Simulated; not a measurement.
GeI₂:
```
CELL_PARAMETERS angstrom
      4.30246     0.00000     0.00000
     -2.15123     3.72604     0.00000
      0.00000     0.00000     7.75849
ATOMIC_POSITIONS crystal
  Ge 0.00000 0.00000 0.00000
  I  0.33333 0.66667 0.22463
  I  0.66667 0.33333 0.77537
```

Relaxed with PBE. Special points in fractions of this cell's reciprocal vectors: Γ (0.000, 0.000, 0.000); M (0.500, 0.000, 0.000); K (0.333, 0.333, 0.000); A (0.000, 0.000, 0.500); L (0.500, 0.000, 0.500); H (0.333, 0.333, 0.500).

List the band energies nearest the valence-band maximum at these points for the unnamed program at the PBE level (PAW).

In eV from the valence-band maximum; about four levels below and three above (degenerate sets whole), none deeper than 8.9 eV; points with the same levels are listed once.

| k | below | above |
|---|---|---|
| Γ | -1.05 -1.05 -0.84 -0.84 -0.84 | 2.14 2.73 2.73 |
| M | -2.23 -1.38 -0.95 -0.75 | 2.77 3.50 4.19 |
| K | -2.84 -1.42 -1.42 -0.36 | 3.85 3.85 4.13 |
| A | -1.07 -1.07 -0.81 -0.81 -0.32 | 2.01 2.69 2.69 |
| L | -2.20 -2.20 -1.20 -1.01 -0.99 | 3.05 3.55 3.63 |
| H | -2.91 -1.17 -1.17 -0.19 | 3.38 3.38 3.91 |

Space group P-3m1 (CdI2 type). The workflow started from an entry of the Crystallography Open Database (COD), which files this formula under 2 space groups. Whether it is the stable phase at ambient conditions was not checked. The PBE relaxation kept the symmetry of its start; its stability against distortions is not shown here. The volume moved by 24 % from the start of the relaxation. A crystal of weakly bound layers computed without a dispersion correction: the cell and the soft elastic constants depend strongly on that. Scalar-relativistic: spin–orbit coupling is off unless named, which matters more the heavier the elements.

Potentials: the later of the program's two PAW sets.
